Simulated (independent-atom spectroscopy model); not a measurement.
Calculated: specular X-ray reflectivity by Parratt recursion with Névot-Croce roughness and Henke factors; no beam divergence or background; θ is the grazing angle of incidence, not 2θ. Photon energy 8047.8 eV (λ = 1.5406 Å).

Q: A film of HfN lies on GaAs (density 5.32 g/cm³, roughness 0.59 nm). What thickness, density and surface roughness give this curve?

```
θ (°)  log₁₀ R
 0.08    -0.01
 0.11    -0.02
 0.14    -0.02
 0.17    -0.03
  0.2    -0.03
 0.23    -0.04
 0.26    -0.05
 0.29    -0.06
 0.32    -0.07
 0.35    -0.08
 0.38    -0.10
 0.41    -0.14
 0.44    -0.23
 0.47    -0.55
  0.5    -0.83
 0.53    -1.10
 0.56    -1.22
 0.59    -1.69
 0.62    -1.43
 0.65    -1.88
 0.68    -2.07
 0.71    -1.80
 0.74    -2.25
 0.77    -2.60
  0.8    -2.15
 0.83    -2.41
 0.86    -3.29
 0.89    -2.60
 0.92    -2.56
 0.95    -3.28
 0.98    -3.32
 1.01    -2.83
 1.04    -3.08
 1.07    -4.48
  1.1    -3.37
 1.13    -3.17
 1.16    -3.68
 1.19    -4.74
 1.22    -3.56
 1.25    -3.55
```

A: The curve was made with thickness 36.4 nm, density 13.04 g/cm³ and roughness 0.97 nm. In a fit the fringe spacing fixes the thickness, the fringe contrast, and the critical angle where the film's is the higher one, the density, and the decay at high angle the roughness. Three successive clear minima on this grid, from 0.98° to 1.19°, give λ/(2Δsin θ) ≈ 42 nm without a refraction correction.
